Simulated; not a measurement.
AlPt3N:
```yaml
crystal:
  lattice:
    - [4.13408, 0.00000, 0.00000]
    - [0.00000, 4.13408, 0.00000]
    - [0.00000, 0.00000, 4.13408]
  atoms:
    - { symbol: Al, position: [0.00000, 0.00000, 0.00000] }
    - { symbol: Pt, position: [0.00000, 0.50000, 0.50000] }
    - { symbol: Pt, position: [0.50000, 0.00000, 0.50000] }
    - { symbol: Pt, position: [0.50000, 0.50000, 0.00000] }
    - { symbol: N, position: [0.50000, 0.50000, 0.50000] }
```

Relaxed with PBEsol. Special points in fractions of this cell's reciprocal vectors: Γ (0.000, 0.000, 0.000); X (0.000, 0.500, 0.000); M (0.500, 0.500, 0.000); R (0.500, 0.500, 0.500).

Question: List the band energies nearest the Fermi level at these points for DFT-PBEsol with PAW potentials.

Answer: In eV from the Fermi level; about four levels below and three above (degenerate sets whole), none deeper than 8.9 eV; points with the same levels are listed once.

```tsv
k	below	above
Γ	-0.83 -0.79 -0.79 -0.79	0.65 0.65 0.65
X	-2.20 -1.33 -1.33 -0.79	1.01 1.04 3.84 3.84
M	-1.62 -0.56 -0.39 -0.39	0.60 4.00 4.00
R	-2.32 -2.32 -1.01 -1.01 -1.01	0.80 0.80 0.80
```

Space group Pm-3m (anti-perovskite). The start of the workflow was typed in or built on a structure type; neither database checked (COD, Materials Project) lists it. Its standing as an ambient phase is unchecked. The cell was relaxed with PBEsol under the symmetry of its start. At this level the phase is dynamically unstable (imaginary phonons). No spin polarisation was allowed. The volume moved by 18 % from the start of the relaxation. Its formation energy is positive at this level, so the cell may be metastable or incomplete. Spin–orbit coupling is left out wherever it is not named.

Potentials: the earlier of the program's two PAW sets. The files were generated under PBE; for other functionals the program regenerates the frozen cores, and for LDA and PBEsol the local potential too.
